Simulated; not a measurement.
Clean, relaxed (100) surface of ScHg, space group Pm-3m (No. 221) (top face towards +c; atoms held fixed, by place in the list: 1, 2, 3):

```
CELL_PARAMETERS angstrom
3.46736 0.00000 0.00000
0.00000 3.46736 0.00000
0.00000 0.00000 25.66841
ATOMIC_POSITIONS crystal
Sc 0.50000 0.50000 0.33115
Hg 0.00000 0.00000 0.39869
Sc 0.50000 0.50000 0.46623
Hg 0.00000 0.00000 0.53155
Sc 0.50000 0.50000 0.60148
Hg 0.00000 0.00000 0.66396
```

Computed with an electronic-structure code, DFT PBEsol, scalar-relativistic, plane waves, PAW. Plane waves to 420 eV, a k mesh through Γ of 8×8×1 on the computed 6-atom cell and Gaussian smearing (0.10 eV); no spin polarisation. The cell repeats along c with a dipole correction in the vacuum.

O (atom) is put at the bridge (Hg-Hg) at (0.00, 0.50) site, one adsorbate per 12.0 Å², and relaxed. The adsorption energy is E(slab + adsorbate) − E(slab) − E(free adsorbate, spin-polarised where open-shell). Heights count from the highest slab atom after relaxation. Bonded neighbours lie within 1.25 times the sum of covalent radii (1.35 for H) and, on that scale, within 12 % of the closest. With the adsorbate the cell is lengthened along c to keep the vacuum.

Task: How strongly does it bind, and where does its anchoring atom end?

Result: -3.58 eV; at (0.00, 0.50), 2 bonded neighbours (Hg).

Task: How high does its anchoring atom sit over the highest slab atom, and what is the shortest contact with the surface?

Result: 1.12 Å; O–Hg 2.06 Å.

Task: The clean face has a work function of 4.44 eV. How does the adsorbate change it?

Result: By +2.63 eV.

Each end is the local minimum or symmetric point that its start leads to.

Spin polarisation was left out, and a magnetic state may lie lower.

Wall-clock times, where recorded: PBEsol cell relaxation (2 atoms), 16 s on one thread of Arm Neoverse V1; PBEsol single point, 2.3 min on 4 threads (processor not recorded); PBEsol relaxation (4 runs, 6 to 7 atoms), 73 s to 2.9 min each on one thread (processor not recorded). The times give a sense of scale, and aren't a controlled comparison. Some hosts were shared, and the program was a development build.
